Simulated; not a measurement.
ZrSe$_{2}$:
```
CELL_PARAMETERS angstrom
      3.79746     0.00000     0.00000
     -1.89873     3.28870     0.00000
      0.00000     0.00000     6.26187
ATOMIC_POSITIONS crystal
  Zr 0.00000 0.00000 0.00000
  Se 0.33333 0.66667 0.24976
  Se 0.66667 0.33333 0.75024
```

Relaxed with r²SCAN+D4. Special points in fractions of this cell's reciprocal vectors: Γ (0.000, 0.000, 0.000); M (0.500, 0.000, 0.000); K (0.333, 0.333, 0.000); A (0.000, 0.000, 0.500); L (0.500, 0.000, 0.500); H (0.333, 0.333, 0.500).

Task: List the band energies nearest the valence-band maximum at these points for r²SCAN+D4 (plane waves, PAW).

Result: In eV from the valence-band maximum; about four levels below and three above (degenerate sets whole), none deeper than 8.9 eV; points with the same levels are listed once.

```csv
k,below,above
Γ,-2.72 -2.72 -0.01 -0.01 -0.01,1.41 1.41 1.94
M,-2.64 -2.52 -2.10 -1.33,0.89 2.92 3.30
K,-3.54 -3.54 -2.30 -2.30 -1.76,2.12 2.96 2.96
A,-2.67 -2.67 -2.00 -0.16 -0.16,1.38 1.38 2.37
L,-2.68 -2.54 -1.03 -0.99,0.70 2.91 3.28
H,-3.34 -2.34 -2.03 -2.03,2.18 2.59 2.59
```

Space group P-3m1 (CdI2 type). The r²SCAN+D4 relaxation kept the symmetry of its start; phonons on a q-mesh show no instability. No spin polarisation was allowed. Spin–orbit coupling is left out wherever it is not named.

Potentials: the later of the program's two PAW sets.
